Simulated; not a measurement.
**Bi2Te3: gradients before and after relaxing the atoms**

Start: a COD entry.

```cif
data_structure
_symmetry_space_group_name_H-M 'P 1'
_symmetry_Int_Tables_number 1
_cell_length_a 10.4763
_cell_length_b 10.4763
_cell_length_c 10.4763
_cell_angle_alpha 24.166
_cell_angle_beta 24.166
_cell_angle_gamma 24.166
_cell_volume 169.36
loop_
_atom_site_label
_atom_site_type_symbol
_atom_site_fract_x
_atom_site_fract_y
_atom_site_fract_z
_atom_site_occupancy
Bi1 Bi 0.40000 0.40000 0.40000 1
Bi2 Bi 0.60000 0.60000 0.60000 1
Te3 Te 0.00000 0.00000 0.00000 1
Te4 Te 0.20950 0.20950 0.20950 1
Te5 Te 0.79050 0.79050 0.79050 1
```

Sites (sets of like atoms) are named by element and the number of their first atom in this list.

Computed with an electronic-structure code: DFT, PBE, plane waves and PAW, scalar-relativistic, 420 eV cutoff, Γ-centred 12×12×12 k-points, Fermi–Dirac smearing 0.02 eV.

The largest force at the start is 0.050 eV/Å. Relaxing the ions at fixed cell moves them by 0.009 Å at most (atom 4, Te) and 0.006 Å rms.

```json
{"site": "Bi", "atom": "1", "moved (Å)": "0.001", "first shell before": "6 Te at 3.07–3.25 Å", "first shell after": "6 Te at 3.07–3.25 Å", "V_zz before (10²¹ V/m²)": "3.03", "η before": "0.00"}
{"site": "Te3", "atom": "3", "moved (Å)": "0.000", "first shell before": "6 Bi at 3.25 Å", "first shell after": "6 Bi at 3.25 Å", "V_zz before (10²¹ V/m²)": "9.93", "η before": "0.00"}
{"site": "Te4", "atom": "4", "moved (Å)": "0.009", "first shell before": "3 Bi at 3.07 Å, 3 Te at 3.64 Å", "first shell after": "3 Bi at 3.07 Å, 3 Te at 3.65 Å", "V_zz before (10²¹ V/m²)": "0.31", "η before": "0.00"}
```

(1) What are V_zz and η after the relaxation?

Results:

(1) 

```csv
site,atom,V_zz after,η after,change of V_zz
Bi,1,2.91,0.00,-0.12
Te3,3,9.92,0.00,-0.01
Te4,4,-0.19,0.00,-0.50
```

The largest change of V_zz is on Te4, from 0.31 to -0.19. In per cent, |V_zz| changes by -4 on Bi, 0 on Te (all sites that start above 0.5). V_zz changes sign on Te4 (same axis).

Spin–orbit coupling is left out, which by the program's warning shifts gradients at and beside heavy atoms such as Bi by some per cent, and by up to a factor of two. With a gap of 0.3 eV on this mesh, the gradients can still move by some per cent as the k-mesh gets denser.

Timing: of two timed runs behind this (inputs of 5 atoms), the shorter took 1.7 min of wall time and the longer 3.2 min, on one thread of Intel Xeon Platinum 8259CL (Skylake/Cascade Lake). Launch command: `dft run input.yaml --threads 1 --pin off --max-ram 3072MiB --backend cpu --events-out ev --progress --plain --runs-dir out`. The hosts were shared with other jobs. The program was a development build.
